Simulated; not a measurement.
Consider the following.

NbN (rock salt)

```
CELL_PARAMETERS angstrom
      0.00000     2.21063     2.21063
      2.21063     0.00000     2.21063
      2.21063     2.21063     0.00000
ATOMIC_POSITIONS crystal
  N  0.00000 0.00000 0.00000
  Nb 0.50000 0.50000 0.50000
```

Scan: atom 1 (N, nearest neighbour Nb at 2.211 Å; its periodic images, 3.1 Å or more away, move with it) is displaced along Cartesian x, direction (1.000, 0.000, 0.000) in Cartesian axes, by s. The other atoms stay.

Computed with PBE (plane waves to 420 eV, PAW, scalar-relativistic). k mesh 15×15×15 (Γ-centred), Fermi-Dirac smearing 0.05 eV. The energy includes the smearing's −TS. Left out: 4 of 11 points, with atoms too close for the PAW data. With partly filled bands, energies and forces of such displacements shift with the k mesh and the smearing. NbN is run without spin polarisation. NbN was relaxed with its symmetry unable to fall. This is a high-temperature form of NbN. The zero of ΔE is the undisplaced structure.

The scan covers s from -0.396 to 0.396 Å in 7 points.

### Question
Is this a single well or a double well?

### Answer
A single well with its minimum at or next to zero displacement.

### Question
Is the energy the same for equal positive and negative displacements?

### Answer
Even: the same for both signs. With its periodic images moving along, the atom's site symmetry in this cell is m-3m.

### Question
What is the energy change at s = 0.396 Å?

### Answer
787 meV/cell.

### Question
What force acts on the atom along the line at s = -0.396 Å?

### Answer
5.38 eV/Å.

### Question
What is the force constant k = d²E/ds² of this move at s = 0?

### Answer
7.09 eV/Å².

(For displaced atoms, the force is minus the slope of the energy, and its curvature is a force constant, which sets phonon frequencies.)
